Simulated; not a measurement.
BiTeBr:
```
CELL_PARAMETERS angstrom
      4.29570     0.00000     0.00000
     -2.14785     3.72019     0.00000
      0.00000     0.00000     6.67990
ATOMIC_POSITIONS crystal
  Bi 0.00000 0.00000 0.00687
  Te 0.33333 0.66667 0.26599
  Br 0.66667 0.33333 0.72714
```

Relaxed with r²SCAN+D4. Special points in fractions of this cell's reciprocal vectors: Γ (0.000, 0.000, 0.000); M (0.500, 0.000, 0.000); K (0.333, 0.333, 0.000); A (0.000, 0.000, 0.500); L (0.500, 0.000, 0.500); H (0.333, 0.333, 0.500).

Problem. List the band energies nearest the valence-band maximum at these points for DFT-r²SCAN+D4 with PAW potentials.

Solution. In eV from the valence-band maximum; about four levels below and three above (degenerate sets whole), none deeper than 8.9 eV; points with the same levels are listed once.

| k | below | above |
|---|---|---|
| Γ | -1.99 -1.99 -0.80 -0.74 -0.74 | 1.85 2.56 2.56 |
| M | -2.96 -2.21 -1.11 -0.66 | 2.18 3.19 4.29 |
| K | -3.29 -2.33 -1.93 -1.24 | 3.55 4.22 4.31 |
| A | -2.02 -2.02 -0.63 -0.63 -0.02 | 1.48 2.34 2.34 |
| L | -2.73 -1.67 -1.48 -1.20 | 2.82 3.08 3.68 |
| H | -3.69 -1.38 -0.94 -0.55 | 2.43 3.39 3.71 |

Space group P3m1. The workflow started from a Materials Project entry (that database holds measured and hypothetical structures alike); the Crystallography Open Database copy checked does not list it. With Te and Br taken as one species the cell has the higher symmetry P-3m1, so it may be an ordered model of a mixed-site phase. Whether it is the stable phase at ambient conditions was not checked. The r²SCAN+D4 relaxation kept the symmetry of its start; whether a distortion lowers the energy is not shown. Scalar-relativistic: spin–orbit coupling is off unless named, which matters more the heavier the elements.

Potentials: the later of the program's two PAW sets.
